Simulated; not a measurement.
With plane-wave PAW PBEsol, ZrO2 in the tetragonal phase (P4_2/nmc; Zr on 2a, O on 4d) relaxes to a = 3.584 Å, c = 5.177 Å. Its formation energy from the elements is -3.45 eV/atom, with no fitted shifts.

The Kohn–Sham gap is 4.00 eV (indirect). The valence maximum lies on the M–Γ line, 57 % of the way from M and the conduction minimum at Γ. The screened hybrid HSE06 puts the gap at 5.73 eV. Gap from PBEsol with spin–orbit coupling: 4.00 eV. Electrons at the band edge weigh 0.57, 0.57, 2.1 mₑ (principal values). The hole mass is 0.69, 2.3, 14 mₑ (principal values).

An equation-of-state fit gives a bulk modulus of 181 GPa.

This is a known high-temperature phase of the composition, computed here at zero pressure and temperature. Symmetry was held in the PBEsol relaxation; whether a distortion lowers the energy is not shown. The run is not spin-polarised. The references are the lowest solids computed at this level, not always the standard phases (solids in place of the gases). Scalar-relativistic: spin–orbit coupling is off unless named, which matters more the heavier the elements.

Potentials: the later of the program's two PAW sets.
